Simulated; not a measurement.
Si:
```yaml
crystal:
  lattice:
    - [0.00000, 2.71680, 2.71680]
    - [2.71680, 0.00000, 2.71680]
    - [2.71680, 2.71680, 0.00000]
  atoms:
    - { symbol: Si, position: [0.75000, 0.75000, 0.75000] }
    - { symbol: Si, position: [0.50000, 0.50000, 0.50000] }
```

Relaxed with PBEsol. Special points in fractions of this cell's reciprocal vectors: Γ (0.000, 0.000, 0.000); X (0.500, 0.000, 0.500); U (0.625, 0.250, 0.625); K (0.375, 0.375, 0.750); L (0.500, 0.500, 0.500); W (0.500, 0.250, 0.750).

**Question.** List the band energies nearest the valence-band maximum at these points for the unnamed program at the PBEsol level (PAW).

**Answer.** In eV from the valence-band maximum; about four levels below and three above (degenerate sets whole), none deeper than 8.9 eV; points with the same levels are listed once.

```csv
k,below,above
Γ,0.00 0.00 0.00,2.52 2.52 2.52
X,-7.83 -7.83 -2.87 -2.87,0.60 0.60 10.04 10.04
U,-8.23 -7.24 -4.35 -2.44,1.10 4.04 7.41
L,-7.01 -1.20 -1.20,1.46 3.28 3.28
W,-7.66 -7.66 -3.90 -3.90,4.18 4.18 4.94 4.94
```

Space group Fd-3m (diamond). Symmetry was held in the PBEsol relaxation.

Potentials: the earlier of the program's two PAW sets. The files were generated under PBE; for other functionals the program regenerates the frozen cores, and for LDA and PBEsol the local potential too.
